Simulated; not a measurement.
## PaGe2 (ZrSi2-type structure)

Computed with an electronic-structure code (plane waves, PAW, 420 eV cutoff): PBE+U (U_eff = 3 eV on Pa 5f), scalar-relativistic, collinear spin, Γ-centred 6×6×6 mesh, 0.05 eV Gaussian smearing. The datasets are the program's generated set soft_2.

```xyz
6
Lattice="2.0368 -8.2602 0.0000 2.0368 8.2602 0.0000 0.0000 0.0000 4.0505" Properties=species:S:1:pos:R:3 pbc="T T T"
Pa    2.0368   -1.7575    1.0126
Pa    2.0368    1.7575    3.0379
Ge    2.0368   -7.4161    1.0126
Ge    2.0368    7.4161    3.0379
Ge    2.0368    4.1349    1.0126
Ge    2.0368   -4.1349    3.0379
```

The structure was built from a prototype; whether the compound forms in it isn't claimed.

Magnetic state: ferromagnetic, site spin moments Pa 0.90 μB.

Cell and atoms are those of this level's equilibrium.

The cell has space group Cmcm (read at 0.01 Å). In it the stress is 0.02, 0.06, -0.09, 0.00, 0.00, 0.00 GPa, so the shape isn't fully relaxed, and the largest force component 0.007 eV/Å. Each change below starts from this cell, without further relaxation. Stress is in GPa, positive in compression, in the order xx, yy, zz, yz, xz, xy; energies are counted from the cell above and are free energies with the smearing's entropy, which match forces and stress in a metal.

Task: One atom was moved along a Cartesian axis, and these forces appeared. Which atom, and about how far?
```
atom  Fx (eV/Å)      Fy     Fz
 Pa1     -1.014  -0.031  0.000
 Pa2      0.087   0.002  0.000
 Ge3      0.113   0.012  0.000
 Ge4      0.634   0.055  0.000
 Ge5      0.089  -0.041  0.000
 Ge6      0.091   0.002  0.000
```

Result: Atom 1 (Pa) is moved by 0.12 Å along x; the energy changes by 60.6 meV per cell.

Task: What stress follows from an engineering strain of -2 % in yy, atoms carried along?

Result: 1.22, 3.18, 1.12, 0.00, 0.00, 0.00 GPa; the energy changes by 27.1 meV per cell.
| atom | Fx (eV/Å) | Fy | Fz |
| --- | --- | --- | --- |
| Pa1 | 0.000 | 0.093 | 0.000 |
| Pa2 | 0.000 | -0.093 | 0.000 |
| Ge3 | 0.000 | 0.122 | 0.000 |
| Ge4 | 0.000 | -0.122 | 0.000 |
| Ge5 | 0.000 | 0.002 | 0.000 |
| Ge6 | 0.000 | -0.002 | 0.000 |
The change of the stress over the strain gives a clamped-atom stiffness of about 156 GPa for this component, a secant value that lies under the elastic constant in tension and over it in compression, by several per cent for each per cent of strain.
In a harmonic crystal the energy would rise by V(½Cε² − σ₀ε), with σ₀ the stress of the unstrained cell, = 27.6 meV, which matches.

Open d and f shells can converge to several self-consistent states; this is the one that the run reached. For elements this heavy, spin–orbit coupling would shift levels and gaps; it isn't included here. Site moments are of spin, integrated over atomic spheres. Outside insulating oxides and halides a U of this size tends to overlocalise the f electrons and swell the cell by several per cent or more; the magnetism that it makes in a metal isn't a prediction either.

Time and hardware: 3 timed runs behind this (inputs of 6 atoms) needed 31 s to 1.8 min of wall time each, on 4 threads (processor not recorded). The program was a development build.
